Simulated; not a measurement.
BaTiO$_{3}$ (cubic perovskite, Pm-3m) at seven volumes, plane-wave PAW HSE06, scaled uniformly. One row is withheld.

```json
[
 {"V (Å³/atom)": "11.448", "P (GPa)": "21.60"},
 {"V (Å³/atom)": "11.825", "P (GPa)": "13.20"},
 {"V (Å³/atom)": "12.203", "P (GPa)": "?"},
 {"V (Å³/atom)": "12.580", "P (GPa)": "0.02"},
 {"V (Å³/atom)": "12.957", "P (GPa)": "-5.13"},
 {"V (Å³/atom)": "13.335", "P (GPa)": "-9.50"},
 {"V (Å³/atom)": "13.712", "P (GPa)": "-13.22"}
]
```

Question: Fit the shown pressures and predict the withheld one.

Answer: P = (3/2)B₀(x^(7/2) − x^(5/2))[1 + (3/4)(B′ − 4)(x − 1)] with x = (V₀/V)^(2/3). Least squares on the six rows gives V₀ = 12.581 Å³/atom, B₀ = 186 GPa, B′ = 4.42. At V = 12.203, x = 1.0205 and P = 6.07 GPa. The run itself gave 6.07 GPa.

This is a known high-temperature phase of the composition, computed here at zero temperature. The HSE06 relaxation kept the symmetry of its start; its stability against distortions is not shown here. No spin polarisation was allowed. Scalar-relativistic: spin–orbit coupling is off unless named, which matters more the heavier the elements.

Potentials: the earlier of the program's two PAW sets. The files were generated under PBE; for other functionals the program regenerates the frozen cores, and for LDA and PBEsol the local potential too.
